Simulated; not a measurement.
BP in space group Pm-3n (No. 223; B on 6d, P on 6c) at seven volumes, DFT-r²SCAN with PAW potentials, scaled uniformly. One row is withheld.

```tsv
V (Å³/atom)	P (GPa)	gap on the k-mesh (eV)
13.146	14.32	0.47
13.579	8.85	0.53
14.013	4.12	0.59
14.446	0.01	0.65
14.879	-3.56	0.70
15.313	-6.65	0.75
15.746	?	?
```

**Question.** Fit the shown pressures and predict the withheld one.

**Answer.** P = (3/2)B₀(x^(7/2) − x^(5/2))[1 + (3/4)(B′ − 4)(x − 1)] with x = (V₀/V)^(2/3). Least squares on the six rows gives V₀ = 14.447 Å³/atom, B₀ = 127 GPa, B′ = 3.71. At V = 15.746, x = 0.9442 and P = -9.32 GPa. The run itself gave -9.33 GPa.

**Question.** Do the same for the gap.

**Answer.** A parabola in y = ln(V/V₀) gives E_g = 0.65 + (1.8)y + (-1)y² eV; at y = 0.0861 that is 0.80 eV. The run gave 0.79 eV.

The start of the workflow was typed in or built on a structure type; neither database checked (COD, Materials Project) lists it. It is not the phase usual at ambient conditions (space group No. 216). The r²SCAN relaxation kept the symmetry of its start; whether a distortion lowers the energy is not shown.

Potentials: the earlier of the program's two PAW sets. The files were generated under PBE; for other functionals the program regenerates the frozen cores, and for LDA and PBEsol the local potential too.
